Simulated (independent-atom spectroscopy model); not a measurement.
# CaAs₂Pd₂: neutron scattering length density

Material: CaAs₂Pd₂, density 7.041 g/cm³ (from a DFT-relaxed cell). Computed from tabulated neutron scattering lengths and cross sections; absorption goes as the wavelength, and magnetic scattering is left out.

Wavelength 10 Å.

| Quantity | Value |
| --- | --- |
| Scattering length density | 3.12 × 10⁻⁶ Å⁻² |
| Critical q | 0.0125 Å⁻¹ |
| Absorption coefficient | 1.36 cm⁻¹ |
| Incoherent coefficient | 0.00375 cm⁻¹ |
| N × coherent cross section (no crystal structure) | 0.236 cm⁻¹ |
| 1/e length, absorption and incoherent | 7.33 mm |
| X-ray scattering length density at Cu Kα (rₑNΣf₁, Henke) | 52.5 × 10⁻⁶ Å⁻² |
